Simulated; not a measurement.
What DFT gives for CaC

```
Ca C
1.0
     0.00000    2.54266    2.54266
     2.54266    0.00000    2.54266
     2.54266    2.54266    0.00000
Ca C
1 1
Cartesian
  0.0000 0.0000 0.0000
  2.5427 2.5427 2.5427
```

The numbers come from plane-wave PAW DFT: PBE, no spin polarisation, 420 eV, 11×11×11 Γ-centred k points, fermi-dirac occupations (width 0.01 eV). Nothing was relaxed.

- Formation energy: 1.28 eV an atom against the elements' usual phases (free molecules for gases, crystals otherwise, with no correction for O₂ or N₂), so at this geometry it isn't bound against them. Relaxing would lower it.
- Stress: The pressure is 6.0 GPa (compression positive), so with the atoms held at these fractions the cell would first expand.
- Contacts: Ca–C at 2.54 Å: least valence density 0.22 e/Å³ and ELF 0.13 there. Both are smooth PAW fields, read partly inside the augmentation spheres.
- At the Fermi level: It is a metal, with about 4 states/eV a cell as the mean within 0.25 eV of the Fermi level, mostly C p (89 %).

Origin: a known structure type with other elements, at an estimated volume, so it need not be a known compound. Caveats: many states at the Fermi level without spin polarisation, so a magnetic state may lie lower.

The run behind this (2 atoms in its input) took 8.8 s of wall time on one thread (processor not recorded). The program was a development build.
